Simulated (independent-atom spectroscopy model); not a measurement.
## X-ray reflectivity of CoSi₂ / Ti / Si

Calculated: specular X-ray reflectivity by Parratt recursion with Névot-Croce roughness and Henke factors; no beam divergence or background; θ is the grazing angle of incidence, not 2θ. Photon energy 17479.3 eV; layers from the top.

```csv
layer,density (g/cm³),thickness (nm),roughness of its top (nm)
CoSi₂,4.84,32.9,0.6
Ti,4.42,53.5,0.79
Si,2.33,substrate,0.97
```

(θ (°), log₁₀ R): (0.060, -0.01), (0.070, -0.01), (0.080, -0.01), (0.090, -0.01), (0.100, -0.02), (0.110, -0.02), (0.120, -0.03), (0.130, -0.04), (0.140, -0.08), (0.150, -0.37), (0.160, -0.78), (0.170, -1.00), (0.180, -1.30), (0.190, -1.28), (0.200, -1.66), (0.210, -1.45), (0.220, -1.71), (0.230, -1.96), (0.240, -1.91), (0.250, -2.15), (0.260, -1.94), (0.270, -2.28), (0.280, -2.28), (0.290, -2.60), (0.300, -2.36), (0.310, -2.49), (0.320, -2.54), (0.330, -2.64), (0.340, -2.93), (0.350, -2.76), (0.360, -2.97), (0.370, -2.71), (0.380, -3.21), (0.390, -2.95), (0.400, -3.46), (0.410, -3.05), (0.420, -3.30), (0.430, -3.17), (0.440, -3.31), (0.450, -3.55), (0.460, -3.43), (0.470, -3.67), (0.480, -3.37), (0.490, -3.73), (0.500, -3.56), (0.510, -3.90), (0.520, -3.78), (0.530, -3.82), (0.540, -3.86), (0.550, -3.78), (0.560, -4.12), (0.570, -3.97), (0.580, -4.27), (0.590, -4.03), (0.600, -4.16), (0.610, -4.17), (0.620, -4.22), (0.630, -4.46), (0.640, -4.32), (0.650, -4.51)

The reflectivity stays below one half from 0.15° on. Away from its ends the grid shows 17 minima deeper than 0.02 in log₁₀ R, and log₁₀ R is -4.5 at 0.65°. Above the critical angle this step would barely resolve the fastest fringes.
